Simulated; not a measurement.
Input and command of a calculation (plane waves; scalar-relativistic PAW potentials unless the input names others):

```yaml
crystal:
  lattice:
    - [4.7815280091, 0.0, 0.0]
    - [-2.3907640045, 4.1409247248, 0.0]
    - [0.0, 0.0, 3.889176068]
  atoms:
    - { symbol: "Y", position: [0.0, 0.0, 0.0] }
    - { symbol: Ni, position: [0.5, 0.0, 0.5], spin: 0.42 }
    - { symbol: Ni, position: [0.5, 0.5, 0.5], spin: 0.42 }
    - { symbol: Ni, position: [0.0, 0.5, 0.5], spin: 0.42 }
    - { symbol: Ni, position: [0.3333333333, 0.6666666667, 0.0], spin: 0.32 }
    - { symbol: Ni, position: [0.6666666667, 0.3333333333, 0.0], spin: 0.32 }
basis:
  ecutwfc: "200 eV"
kpoints:
  mp_grid: { grid: [9, 9, 10] }
hamiltonian:
  xc: pbe
  dispersion: d4
scf:
  occupations: { method: gaussian, width: 0.1 }
output:
  forces: true
  eigenvalues: true
  stress: true
magnetization:
  spin_polarized: true
```

```bash
dft run input.yaml --threads 1 --pin off --max-ram 2560MiB --backend cpu --events-out ev --progress --plain --runs-dir out
```

Abridged log:
```
Warning: basis.ecutwfc = 200 eV is below the records' recommended 420 eV, and the density's cutoff is lower with it unless basis.ecutrho_ratio is high enough to keep the records' density cutoff: compare with a run at a higher cutoff
Pseudopotentials: kind: paw
Pseudopotential: Y, paw, valence charge 11, recommended cutoff 420 eV (normal)
Pseudopotential: Ni, paw, valence charge 18, recommended cutoff 420 eV (normal)
Functional definition: PBE
Crystal: 6 atoms, lattice volume = 77.005 Å³
Basis set: ecut = 200 eV, 501 PW (Γ), exchange–correlation on 48×48×36 points (8 copies of the dense FFT grid, shifted against one another)
Bands: 62, of which v1, the nominal top of the filled ones, is band 51 counted from 1 (50 counted from 0)
Symmetry: 24 space group operations
Space group: P6/mmm (ITA 191), of the structure as read, at distance tolerance 4.3e-5 Å
Magnetic group: BNS 191.233 (UNI 1463), of the structure as read, at distance tolerance 4.3e-5 Å
k-points: 72 of 810
Initial density: superposition of atomic densities (chi_scale 0.1, normalization cell, long waves kept (reshape's long-wave potential 0.00 eV rms))
Starting moments: Σ|m| = 1.9 μB on 5 of 6 sites
Initial wavefunctions: pseudopotential atomic-orbital guess
Functional: x = pbe(κ = 0.804, μ = 0.21951497), c = pbe(β = 0.06672455)
SCF iter   1: F=—  HF=-32996.579989 eV  |F-HF|=—  |Δ(HF+E_count)|=         —  Δρ=2.26e-1 (↑2.26e-1 ↓2.03e-1) dr2=7.96e1  dr2_m=1.20e-1  M=1.236 μB ∫|m|=1.375 μB  β_m=0.30  ethr=3.10e-3  ⟨swp⟩=3.9  Hψ=25373  notcnv=0
Mixer restart at iter 1: flushing history
spin=Collinear: Kerker preconditioning applied to the charge; magnetization (m = ρ↑ − ρ↓) channel mixes plain (no charge-response kernel on spin).
SCF iter   2: F=—  HF=-32956.914681 eV  |F-HF|=—  |Δ(HF+E_count)|=    3.97e1  Δρ=3.40e-2 (↑3.40e-2 ↓2.52e-2) dr2=2.56e0  dr2_m=6.02e-2  M=1.701 μB ∫|m|=1.975 μB  β_m=0.30  ethr=3.10e-3  ⟨swp⟩=3.0  Hψ=23067  notcnv=0  defer=509
SCF iter   3: F=—  HF=-32964.042108 eV  |F-HF|=—  |Δ(HF+E_count)|=    7.13e0  Δρ=6.12e-2 (↑5.33e-2 ↓6.12e-2) dr2=9.17e0  dr2_m=2.44e-2  M=1.360 μB ∫|m|=1.598 μB  β_m=0.43  ethr=2.54e-3  ⟨swp⟩=1.6  Hψ=10520  notcnv=0  defer=510
SCF iter   4: F=—  HF=-32975.654604 eV  |F-HF|=—  |Δ(HF+E_count)|=    1.16e1  Δρ=1.82e-2 (↑1.69e-2 ↓1.82e-2) dr2=1.66e0  dr2_m=7.72e-3  M=0.788 μB ∫|m|=0.945 μB  β_m=0.60  ethr=2.54e-3  ⟨swp⟩=2.1  Hψ=15070  notcnv=0  defer=563
SCF iter   5: F=—  HF=-32976.661307 eV  |F-HF|=—  |Δ(HF+E_count)|=    1.01e0  Δρ=1.12e-2 (↑9.23e-3 ↓1.12e-2) dr2=6.31e-1  dr2_m=7.27e-3  M=0.355 μB ∫|m|=0.458 μB  β_m=0.77  ethr=1.65e-3  ⟨swp⟩=2.0  Hψ=11792  notcnv=0  defer=546
SCF iter   6: F=—  HF=-32976.594772 eV  |F-HF|=—  |Δ(HF+E_count)|=   6.65e-2  Δρ=1.36e-2 (↑1.15e-2 ↓1.36e-2) dr2=3.69e-1  dr2_m=1.23e-3  M=0.343 μB ∫|m|=0.439 μB  β_m=0.59  ethr=6.25e-4  ⟨swp⟩=2.0  Hψ=13654  notcnv=0  defer=546
SCF iter   7: F=—  HF=-32976.533908 eV  |F-HF|=—  |Δ(HF+E_count)|=   6.09e-2  Δρ=1.88e-3 (↑1.59e-3 ↓1.88e-3) dr2=1.22e-2  dr2_m=4.71e-4  M=0.313 μB ∫|m|=0.401 μB  β_m=0.80  ethr=3.65e-4  ⟨swp⟩=2.2  Hψ=12521  notcnv=0  defer=532
SCF iter   8: F=—  HF=-32976.535370 eV  |F-HF|=—  |Δ(HF+E_count)|=   1.46e-3  Δρ=9.46e-4 (↑9.46e-4 ↓6.24e-4) dr2=1.86e-3  dr2_m=1.01e-4  M=0.294 μB ∫|m|=0.376 μB  β_m=0.83  ethr=1.20e-5  ⟨swp⟩=1.9  Hψ=10657  notcnv=0  defer=532
   ...
SCF iter  20: F=—  HF=-32976.536178 eV  |F-HF|=—  |Δ(HF+E_count)|=   4.86e-5  Δρ=1.17e-4 (↑1.17e-4 ↓6.21e-5) dr2=2.70e-6  dr2_m=5.48e-6  M=0.193 μB ∫|m|=0.245 μB  β_m=0.99  ethr=1.58e-8  ⟨swp⟩=2.2  Hψ=15802  notcnv=0  defer=497
SCF iter  21: F=—  HF=-32976.536202 eV  |F-HF|=—  |Δ(HF+E_count)|=   2.38e-5  Δρ=4.75e-5 (↑4.75e-5 ↓4.38e-5) dr2=8.77e-8  dr2_m=1.42e-6  M=0.124 μB ∫|m|=0.158 μB  β_m=0.99  ethr=9.90e-11  ⟨swp⟩=1.5  Hψ=28354  notcnv=0
SCF iter  22: F=—  HF=-32976.536211 eV  |F-HF|=—  |Δ(HF+E_count)|=   9.12e-6  Δρ=3.59e-5 (↑3.59e-5 ↓1.79e-5) dr2=4.69e-7  dr2_m=4.12e-7  M=0.075 μB ∫|m|=0.096 μB  β_m=1.00  ethr=8.68e-11  ⟨swp⟩=3.8  Hψ=25104  notcnv=0
SCF iter  23: F=—  HF=-32976.536214 eV  |F-HF|=—  |Δ(HF+E_count)|=   3.73e-6  Δρ=1.68e-5 (↑1.68e-5 ↓7.90e-6) dr2=1.21e-7  dr2_m=7.10e-8  M=0.034 μB ∫|m|=0.043 μB  β_m=1.00  ethr=8.68e-11  ⟨swp⟩=3.0  Hψ=19881  notcnv=0  defer=502
SCF iter  24: F=—  HF=-32976.536215 eV  |F-HF|=—  |Δ(HF+E_count)|=   6.80e-7  Δρ=1.01e-5 (↑1.01e-5 ↓7.44e-6) dr2=1.43e-7  dr2_m=1.75e-8  M=0.017 μB ∫|m|=0.022 μB  β_m=1.00  ethr=8.68e-11  ⟨swp⟩=3.0  Hψ=23710  notcnv=0
SCF iter  25: F=-32976.536215 eV  HF=-32976.536215 eV  |F-HF|=2.76e-9  |Δ(HF+E_count)|=   2.14e-7  Δρ=1.99e-6 (↑1.99e-6 ↓1.90e-6) dr2=4.64e-9  dr2_m=1.26e-9  M=0.004 μB ∫|m|=0.005 μB  β_m=1.00  ethr=8.68e-11  ⟨swp⟩=1.0  Hψ=27759  notcnv=0
SCF iter  26: F=-32976.536215 eV  HF=-32976.536215 eV  |F-HF|=1.53e-9  |Δ(HF+E_count)|=   8.70e-9  Δρ=1.14e-6 (↑8.97e-7 ↓1.14e-6) dr2=1.82e-9  dr2_m=2.83e-10  M=0.002 μB ∫|m|=0.002 μB  β_m=1.00  ethr=4.59e-12  ⟨swp⟩=1.0  Hψ=26779  notcnv=0
SCF iter  27: F=-32976.536215 eV  HF=-32976.536215 eV  |F-HF|=8.73e-11  |Δ(HF+E_count)|=   1.41e-9  Δρ=5.69e-7 (↑5.69e-7 ↓3.01e-7) dr2=1.36e-10  dr2_m=6.10e-11  M=0.001 μB ∫|m|=0.001 μB  ethr=1.80e-12  ⟨swp⟩=1.0  Hψ=25126  notcnv=0
SCF 2 converged in 27 iterations: F = -32976.536215 eV  dr2 = 1.36e-10
WARN: the starting moments were not kept: the SCF closed with an absolute magnetisation of 1.6e-4 μB, where they sum to 1.9 μB in size (5 sites). That is at most 0.1 of that sum. Measured as dr2_m measures the in/out step, that magnetisation stands 1.2e-8 eV from none, at or under the dr2_threshold of 1.0e-7 eV: it is no larger than a step whose dr2_m would equal this threshold. The system may hold no moment; this SCF shows only that its start led to no more than that. To try another start: raise the starting moments (crystal.atoms[].spin, magnetization.per_species, magnetization.initial_magne ...
SCF converged after 20 iterations
Magnetization: 0.0001 μB (50.5001 up, 50.4999 down)
Absolute magnetization: 0.0002 μB (∫|ρ↑−ρ↓|, with the PAW one-centre terms)
Spin contamination: 0.0000 ħ² per cell (⟨S²⟩ above its minimum at these occupations)
Per-site moments (μB) at R_I (Å): [(-3.42550832e-6, 1.13875429), (3.18655806e-5, 0.98367831), (3.18655806e-5, 0.98367831), (3.18655806e-5, 0.98367831), (2.61004356e-5, 0.98367831), (2.61004356e-5, 0.98367831)]
Free energy (F): -32976.536215 eV
Harris-Foulkes:  -32976.536215 eV  (|F-HF|=4.37e-11)
Internal energy: -32976.497670 eV  (E = F + TS)
E sigma→0 (E₀):  -32976.516943 eV
Entropy (-TS):   -0.038545 eV (-6.424 meV/atom)
Fermi energy:    16.272223 eV
  E_disp       = -2.478787  (pairwise vdW)
--- Forces (eV/Å), atoms counted from 1 ---
  atom   1  Y      0.00000000     0.00000000     0.00000000
  atom   2  Ni     0.00000000     0.00000000     0.00000000
  atom   3  Ni     0.00000000     0.00000000     0.00000000
  atom   4  Ni     0.00000000     0.00000000     0.00000000
  atom   5  Ni     0.00000000     0.00000000     0.00000000
  atom   6  Ni     0.00000000     0.00000000     0.00000000
--- Stress (GPa, compression-positive) ---
       -1.525383       0.000000       0.000000
        0.000000      -1.525383       0.000000
        0.000000       0.000000     -15.898558
  P = ⅓ Tr σ = -6.3164 GPa (-63.164 kbar)
```

Apart from outputs, empty bands and the relaxation, which only the reference makes, the input differs from a reference run on usual settings in basis.ecutwfc: 420 → "200 eV"; hamiltonian.dispersion: not typed → "d4". The reference, at the same geometry, ended its own course with pressure 10.63 GPa, largest force 0.000 eV/Å, no gap on the mesh. This run converged in 47 SCF iterations with an energy at zero smearing 12.1 eV/atom above the reference's (the Hamiltonian itself differs), pressure -6.32 GPa, largest force 0.000 eV/Å, no gap on the mesh. Its cutoff is looser than usual. The Hamiltonian differs as well, so the change in the result can't be put down to that alone.

Time: 65 s on 1 thread of Arm Neoverse V2, with other jobs on the host, peak memory 0.54 GiB.